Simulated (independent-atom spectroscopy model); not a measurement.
# X-ray reflectivity of GaP / GaN

Model calculation of the specular X-ray reflectivity by Parratt recursion with Névot-Croce roughness and Henke factors; no beam divergence or background; θ is the grazing angle of incidence, not 2θ. Photon energy 8047.8 eV; layers from the top.

| layer | density (g/cm³) | thickness (nm) | roughness of its top (nm) |
| --- | --- | --- | --- |
| GaP | 4.1 | 20.1 | 0.55 |
| GaN | 6.15 | substrate | 0.19 |

```
θ (°)  log₁₀ R
  0.1    -0.01
 0.15    -0.02
  0.2    -0.02
 0.25    -0.05
  0.3    -0.24
 0.35    -0.56
  0.4    -1.57
 0.45    -2.25
  0.5    -1.75
 0.55    -2.04
  0.6    -3.05
 0.65    -2.78
  0.7    -2.48
 0.75    -2.73
  0.8    -3.64
 0.85    -3.42
  0.9    -3.04
 0.95    -3.19
    1    -3.96
 1.05    -4.12
  1.1    -3.53
 1.15    -3.57
  1.2    -4.14
 1.25    -5.01
  1.3    -4.03
 1.35    -3.91
  1.4    -4.30
 1.45    -6.03
  1.5    -4.57
 1.55    -4.26
  1.6    -4.47
 1.65    -5.50
  1.7    -5.23
 1.75    -4.64
  1.8    -4.68
 1.85    -5.29
  1.9    -6.11
 1.95    -5.05
    2    -4.93
 2.05    -5.28
  2.1    -6.38
 2.15    -5.52
  2.2    -5.21
 2.25    -5.38
  2.3    -6.04
 2.35    -5.99
  2.4    -5.53
 2.45    -5.54
  2.5    -5.94
 2.55    -6.28
```

The reflectivity stays below one half from 0.35° on. Away from its ends the grid shows 10 minima deeper than 0.02 in log₁₀ R, and log₁₀ R is -6.3 at 2.55°.
